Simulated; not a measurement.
GeSe:
```yaml
crystal:
  lattice:
    - [11.19827, 0.00000, 0.00000]
    - [0.00000, 3.78921, 0.00000]
    - [0.00000, 0.00000, 4.66960]
  atoms:
    - { symbol: Ge, position: [0.12833, 0.25000, 0.12062] }
    - { symbol: Ge, position: [0.87167, 0.75000, 0.87938] }
    - { symbol: Ge, position: [0.37167, 0.75000, 0.62062] }
    - { symbol: Ge, position: [0.62833, 0.25000, 0.37938] }
    - { symbol: Se, position: [0.84973, 0.25000, 0.51482] }
    - { symbol: Se, position: [0.15027, 0.75000, 0.48518] }
    - { symbol: Se, position: [0.65027, 0.75000, 0.01482] }
    - { symbol: Se, position: [0.34973, 0.25000, 0.98518] }
```

Relaxed with r²SCAN. Special points in fractions of this cell's reciprocal vectors: Γ (0.000, 0.000, 0.000); X (0.500, 0.000, 0.000); S (0.500, 0.500, 0.000); Y (0.000, 0.500, 0.000); Z (0.000, 0.000, 0.500); U (0.500, 0.000, 0.500); R (0.500, 0.500, 0.500); T (0.000, 0.500, 0.500).

Question: List the band energies nearest the valence-band maximum at these points for DFT-r²SCAN with PAW potentials.

Answer: In eV from the valence-band maximum; about four levels below and three above (degenerate sets whole), none deeper than 8.9 eV; points with the same levels are listed once.

```csv
k,below,above
Γ,-1.51 -0.98 -0.92 0.00,1.12 2.56 2.81
X,-1.71 -1.71 -0.44 -0.44,2.29 2.29 2.66 2.66
S,-1.71 -1.71 -1.71 -1.71,1.72 1.72 1.72 1.72
Y,-1.72 -1.72 -1.35 -1.35,1.31 1.31 1.65 1.65
Z,-1.02 -1.02 -0.46 -0.46,1.68 1.68 2.33 2.33
U,-0.82 -0.82 -0.49 -0.49,1.71 1.71 2.19 2.19
R,-1.46 -1.46 -1.46 -1.46,2.88 2.88 2.88 2.88
T,-1.93 -1.93 -1.44 -1.44,3.11 3.11 3.25 3.25
```

Space group Pnma. Symmetry was held in the r²SCAN relaxation. A crystal of weakly bound layers computed without a dispersion correction: the cell and the soft elastic constants depend strongly on that. Spin–orbit coupling is left out wherever it is not named.

Potentials: the earlier of the program's two PAW sets.
